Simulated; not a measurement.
W2N:
```
CELL_PARAMETERS angstrom
      2.95760     0.00000     0.00000
      0.00000     2.95760     0.00000
      0.00000     0.00000     4.15058
ATOMIC_POSITIONS crystal
  W  0.00000 0.00000 0.00000
  W  0.50000 0.50000 0.50000
  N  0.50000 0.50000 0.00000
```

Relaxed with PBEsol. Special points in fractions of this cell's reciprocal vectors: Γ (0.000, 0.000, 0.000); X (0.000, 0.500, 0.000); M (0.500, 0.500, 0.000); Z (0.000, 0.000, 0.500); R (0.000, 0.500, 0.500); A (0.500, 0.500, 0.500).

Problem. List the band energies nearest the Fermi level at these points for DFT-PBEsol with PAW potentials.

Solution. In eV from the Fermi level; about four levels below and three above (degenerate sets whole), none deeper than 8.9 eV; points with the same levels are listed once.

```csv
k,below,above
Γ,-2.01 -2.01 -1.74 -0.08,0.46 3.15 3.91 3.91
X,-6.90 -3.72 -3.23 -3.17,0.18 0.62 0.64
M,-5.56 -5.56 -5.48 -4.66,2.15 2.97 3.20
Z,-3.19 -1.37 -0.10 -0.10,0.27 2.31 2.31
R,-4.14 -2.91 -1.63 -0.50,1.61 2.33 2.37
A,-7.14 -7.14 -3.82 -3.46 -3.46,0.27 0.53 0.53
```

Space group P4/mmm. The cell is a constructed one: a structure type filled with these elements; neither database checked (COD, Materials Project) lists it. Whether it is the stable phase at ambient conditions was not checked. Symmetry was held in the PBEsol relaxation; of distortions, only those at the zone centre were tested. No spin polarisation was allowed. With an odd number of electrons in the cell and no spin polarisation, the count alone makes it a metal. Spin–orbit coupling is left out wherever it is not named.

Potentials: the earlier of the program's two PAW sets. The files were generated under PBE; for other functionals the program regenerates the frozen cores, and for LDA and PBEsol the local potential too.
